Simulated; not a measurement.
Relaxed-ion elastic tensor of GeF4 in space group I-43m (No. 217; Ge on 2a, F on 8c) in GPa (Voigt order), the unnamed program at the LDA level (PAW); density 3.57 g/cm³, 13.81 Å³ per atom.

```json
[
 {"": "1", "1": "21.1", "2": "14.6", "3": "14.6", "4": "0.0", "5": "0.0", "6": "0.0"},
 {"": "2", "1": "14.6", "2": "21.1", "3": "14.6", "4": "0.0", "5": "0.0", "6": "0.0"},
 {"": "3", "1": "14.6", "2": "14.6", "3": "21.1", "4": "0.0", "5": "0.0", "6": "0.0"},
 {"": "4", "1": "0.0", "2": "0.0", "3": "0.0", "4": "7.7", "5": "0.0", "6": "0.0"},
 {"": "5", "1": "0.0", "2": "0.0", "3": "0.0", "4": "0.0", "5": "7.7", "6": "0.0"},
 {"": "6", "1": "0.0", "2": "0.0", "3": "0.0", "4": "0.0", "5": "0.0", "6": "7.7"}
]
```

Task: Is the crystal mechanically stable?

Result: Yes: the smallest eigenvalue of C is 6.6 GPa.

Task: Work out the Voigt, Reuss and Hill averages.

Result: K_V = 16.8, K_R = 16.8, K_H = 16.8; G_V = 5.9, G_R = 5.0, G_H = 5.5 GPa.

Task: Give Young's modulus, Poisson's ratio, Pugh's ratio and the universal anisotropy index.

Result: E = 9KG/(3K + G) = 14.8 GPa; ν = 0.35; K/G = 3.07 (ductile by the Pugh limit of 1.75); A_U = 5G_V/G_R + K_V/K_R − 6 = 0.93.

Task: Estimate the sound speeds and the Debye temperature.

Result: v_l = √((K + 4G/3)/ρ) = 2600 m/s, v_t = √(G/ρ) = 1240 m/s, mean 1390 m/s; Θ = (h/k)(3n/4πV)^(1/3) v_m = 173 K.

Task: Give the Zener ratio and Young's modulus along [100], [110] and [111].

Result: A = 2C44/(C11 − C12) = 2.35; 1/E = S11 − 2(S11 − S12 − S44/2)Γ with Γ = 0, 1/4, 1/3 gives 9.2, 15.5, 20.0 GPa.

The workflow started from a Materials Project entry (that database holds measured and hypothetical structures alike); the Crystallography Open Database files this formula in space group No. 217, but the cells were not matched. Its standing as an ambient phase is unchecked. The LDA relaxation kept the symmetry of its start; its stability against distortions is not shown here. A crystal of weakly bound molecules computed without a dispersion correction: the cell and the soft elastic constants depend strongly on that.

Potentials: the later of the program's two PAW sets.
